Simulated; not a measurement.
K3AuO:
Space group Pm-3m (No. 221); a = 5.2244 Å, b = 5.2244 Å, c = 5.2244 Å, α = 90.00°, β = 90.00°, γ = 90.00°

```csv
atom,site,symmetry,x,y,z
K,3c,4/mm.m,0.0000,0.5000,0.5000
Au,1a,m-3m,0.0000,0.0000,0.0000
O,1b,m-3m,0.5000,0.5000,0.5000
```

Relaxed with r²SCAN. Independent-particle spectrum: no excitons, no local fields, no scissors shift; 0.1 eV broadening; ε₁ of the summed bands alone.

Tabulate the dielectric function from the unnamed program at the r²SCAN level (PAW).



```
E (eV)  ε₁ xx  ε₂ xx
------  -----  -----
0.0      4.67   0.00
0.5      4.93   0.00
1.0      5.11   1.50
1.5      4.39   1.69
2.0      3.97   1.56
2.5      3.83   1.01
3.0      4.26   1.35
3.5      5.00   1.53
4.0      5.29   3.62
4.5      1.68   5.11
5.0      0.85   3.62
5.5      1.02   3.00
6.0      0.36   2.99
6.5     -0.58   2.92
7.0     -0.34   0.76
7.5      0.40   0.64
8.0      1.10   0.47
8.5      1.33   0.69
9.0      1.35   0.91
9.5      1.16   1.38
10.0     0.64   0.92
10.5     1.22   0.73
11.0     0.88   0.71
11.5     1.09   0.60
12.0     1.36   0.70
```

From ε at 2.7 eV (xx: 4.18 + 1.35i), find n, k, the normal reflectivity and the absorption coefficient.

n = 2.07, k = 0.326, R = 13 %, α = 2kE/ħc = 89000 cm⁻¹.

With all bands, ε∞ without local fields is 4.80.

The workflow started from a Materials Project entry (that database holds measured and hypothetical structures alike); the Crystallography Open Database files this formula in space group No. 221, but the cells were not matched. Its standing as an ambient phase is unchecked. The r²SCAN relaxation kept the symmetry of its start; its stability against distortions is not shown here. Scalar-relativistic: spin–orbit coupling is off unless named, which matters more the heavier the elements.

Potentials: the later of the program's two PAW sets.
